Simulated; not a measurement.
The relaxed structure here is a generated cell of SiW2: the first start was made by placing the elements on the sites of a structure type, and the end was not matched to a known phase here, so it may be hypothetical.

The end point of a relaxation of SiW2. All values below come from r2SCAN (plane waves to 500 eV, PAW, scalar-relativistic).

```
CELL_PARAMETERS angstrom
      3.15485     0.00000     0.00000
      0.00000     4.20443     0.00000
      0.00000     0.00000     6.71492
ATOMIC_POSITIONS crystal
  W  0.00000 0.00000 0.99183
  W  0.50000 0.50000 0.00817
  W  0.00000 0.50000 0.34683
  W  0.50000 0.00000 0.65317
  Si 0.00000 0.50000 0.71077
  Si 0.50000 0.00000 0.28923
```

Question: Determine the symmetry and give the standard cell with its independent sites.

Answer: Space group Pmmn, origin choice 1 (No. 59); a = 3.155 Å, b = 4.204 Å, c = 6.715 Å, α = β = γ = 90.00°

```tsv
atom	site	symmetry	x	y	z
W	2a	mm2	0.0000	0.0000	0.9918
W	2b	mm2	0.0000	0.5000	0.3468
Si	2b	mm2	0.5000	0.0000	0.2892
```

Question: Give the shortest distances between elements (the closest pairs, up to four, under 3.6 Å).

Answer: Si–W 2.44 Å; W–W 2.63 Å; Si–Si 3.15 Å.

```json
{
 "volume_per_atom": "14.84 Å³",
 "band_gap": "zero (metallic)",
 "Density of states at the Fermi level": "about 0.46 states/eV/atom (0.05 eV Fermi–Dirac broadening, 15×11×7 k-mesh)"
}
```

No spin polarisation in the result.

It was reached from a disturbed copy of a P4/nmm (No. 129) cell (AFLOW prototype A2B_tP6_129_ac_c (C38, as in Cu2Sb)), against which it lies -0.15 eV/atom.
